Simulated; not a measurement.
A run. Input:

Input:
```yaml
crystal:
  lattice:
    - [2.4587861052, 0.0, 0.0]
    - [-1.2293930526, 2.1293712295, 0.0]
    - [0.0, 0.0, 4.0893253882]
  atoms:
    - { symbol: C, position: [0.3333333333, 0.6666666667, 0.0] }
    - { symbol: C, position: [0.6666666667, 0.3333333333, 0.0] }
kpoints:
  mp_grid: { grid: [19, 19, 10] }
  band_path:
    path:
      - [[0.0, 0.0, 0.0], [0.5, 0.0, 0.0], [0.3333333333, 0.3333333333, 0.0], [0.0, 0.0, 0.0], [0.0, 0.0, 0.5], [0.5, 0.0, 0.5], [0.3333333333, 0.3333333333, 0.5], [0.0, 0.0, 0.5]]  # Γ-M-K-Γ-A-L-H-A
      - [[0.5, 0.0, 0.5], [0.5, 0.0, 0.0]]  # L-M
      - [[0.3333333333, 0.3333333333, 0.5], [0.3333333333, 0.3333333333, 0.0]]  # H-K
    npoints: 12
basis: { xc_grid: 2 }
hamiltonian:
  xc: pbesol
  pseudopotentials: { kind: paw }
scf:
  n_extra_bands: 8
  convergence: { dr2_threshold: 0.0000000001 }
  occupations: { method: gaussian, width: 0.05 }
checkpoint: { write: metal.run }
output:
  forces: true
  stress: true
  eigenvalues: true
  cutoff_correction: 700 eV
  dos:
    e_range: [-15.0, 12.0]
    de: 0.05
    nscf_kmesh: { grid: [29, 29, 15] }
    projected: { site_lists: { cell: [C] } }
```

Output (shortened):

```
Pseudopotential: C, paw, valence charge 4
Functional definition: PBEsol
Crystal: 2 atoms, lattice volume = 21.410 Å³
Basis set: ecut = 420 eV, 391 PW (Γ), exchange–correlation on 36×36×60 points (8 copies of the dense FFT grid, shifted against one another)
Bands: 12, of which v1, the nominal top of the filled ones, is band 4 counted from 1 (3 counted from 0)
Symmetry: 24 space group operations
Space group: P6/mmm (ITA 191), of the structure as read, at distance tolerance 2.8e-5 Å
k-points: 240 of 3610
SCF iter   1: F=—  HF=-493.377368 eV  |F-HF|=—  |Δ(HF+E_count)|=         —  Δρ=3.87e-3  dr2=2.04e-3  ethr=1.77e-3  ⟨swp⟩=5.0  Hψ=16027  notcnv=0  defer=182
preconditioner: auto → none
SCF iter   2: F=—  HF=-493.377708 eV  |F-HF|=—  |Δ(HF+E_count)|=   3.40e-4  Δρ=1.90e-3  dr2=4.23e-4  ethr=2.55e-5  ⟨swp⟩=2.9  Hψ=6589  notcnv=0  defer=458
SCF iter   3: F=—  HF=-493.377886 eV  |F-HF|=—  |Δ(HF+E_count)|=   1.78e-4  Δρ=1.73e-4  dr2=4.99e-6  ethr=5.28e-6  ⟨swp⟩=2.7  Hψ=4520  notcnv=0  defer=458
SCF iter   4: F=—  HF=-493.377890 eV  |F-HF|=—  |Δ(HF+E_count)|=   4.11e-6  Δρ=3.85e-5  dr2=3.86e-7  ethr=6.24e-8  ⟨swp⟩=2.7  Hψ=3298  notcnv=0  defer=458
SCF iter   5: F=—  HF=-493.377891 eV  |F-HF|=—  |Δ(HF+E_count)|=   9.79e-7  Δρ=8.03e-6  dr2=1.14e-8  ethr=4.83e-9  ⟨swp⟩=2.9  Hψ=3274  notcnv=0  defer=458
SCF iter   6: F=—  HF=-493.377891 eV  |F-HF|=—  |Δ(HF+E_count)|=   4.21e-8  Δρ=1.43e-6  dr2=3.73e-10  ethr=1.43e-10  ⟨swp⟩=2.3  Hψ=3136  notcnv=0  defer=458
SCF iter   7: F=-493.377891 eV  HF=-493.377891 eV  |F-HF|=9.09e-13  |Δ(HF+E_count)|=  3.64e-10  Δρ=1.75e-7  dr2=3.40e-12  ethr=1.25e-12  ⟨swp⟩=8.8  Hψ=11647  notcnv=0
SCF 1 converged in 7 iterations: F = -493.377891 eV  dr2 = 3.40e-12
NSCF: frozen V_eff on 111 k-points
NSCF: frozen V_eff on 680 k-points
SCF converged after 7 iterations
Free energy (F): -493.377891 eV
Harris-Foulkes:  -493.377891 eV  (|F-HF|=9.09e-13)
Internal energy: -493.377891 eV  (E = F + TS)
E sigma→0 (E₀):  -493.377891 eV
Estimated correction to a cutoff of 700 eV: -0.007473 eV
Fermi energy:    4.976793 eV
--- Per-component energies (eV) ---
  E_band       = -33.497418
  E_kinetic    = 181.637690
  E_local      = -424.879570  (includes V_loc(G=0)·N_el)
  E_nonlocal   = 54.837134
  E_hartree    = 143.525836
  E_xc         = -95.146735
  E_vxc        = -118.236030  (∫ρ·V_xc dr)
  E_paw        = -190.965735  (= ΣΔE_a)
  E_vpaw       = -13.908297  (= ΣTr[D̂ρ^β])
  E_aug_tail   = 0.000015  (compensation charges beyond the density's cutoff)
  E_ewald      = -162.428726
  E_core_change = 0.042201  (= ΣΔE_core)
  E_smearing   =  0.000000  (= −TS)
  E_closure    = 0.000000  (closes the sum)
  Σ components = -493.377891   (vs F -493.377891, Δ=0.00e0)
  [band-id]    e_kinetic+e_local+e_nonlocal+2·e_hartree+e_vxc+e_vpaw+e_augmentation_tail = -33.497386   (vs E_band -33.497418, Δ=3.21e-5)
--- Forces (eV/Å), atoms counted from 1 ---
  atom   1  C      0.00000000     0.00000000     0.00000000
  atom   2  C      0.00000000     0.00000000     0.00000000
  max |Σ_I F_I| component: 1.48e-16 eV/Å
--- Stress (GPa, compression-positive) ---
       -0.010393       0.000000       0.000000
        0.000000      -0.010393       0.000000
        0.000000       0.000000       0.025125
  P = ⅓ Tr σ = 0.0014 GPa (0.014 kbar)
--- Band table (eV; the first three rows and the last of 240) ---
  k-point 0: bands = ["-14.6054", "-2.4089", "1.9687", "1.9687", "8.0809", "13.3208", "13.3208", "16.5451", "17.7005", "23.1109", "27.1166", "31.2522"]
  k-point 1: bands = ["-14.6003", "-2.4766", "1.9691", "1.9691", "8.3305", "13.3221", "13.3221", "16.5382", "17.7080", "22.3677", "27.1371", "31.8612"]
  k-point 2: bands = ["-14.5866", "-2.6458", "1.9701", "1.9701", "9.0355", "13.3260", "13.3260", "16.5204", "17.7272", "20.6932", "27.1910", "32.9915"]
  k-point 239: bands = ["-8.0315", "-7.2059", "-5.5533", "4.2632", "5.3126", "14.5618", "19.0587", "19.3540", "21.1010", "21.1151", "22.1583", "27.5196"]
```

Cost: very roughly 16 core-seconds on shared cores.

The first step of the workflow began from a Materials Project structure, measured or hypothetical; the Crystallography Open Database copy checked does not list it. It is not the phase usual at ambient conditions (space group No. 194, 227). The cell was relaxed with PBEsol under the symmetry of its start; its stability against distortions is not shown here. A crystal of weakly bound layers computed without a dispersion correction: the cell and the soft elastic constants depend strongly on that.

Potentials: the later of the program's two PAW sets.

The program is a plane-wave DFT code.
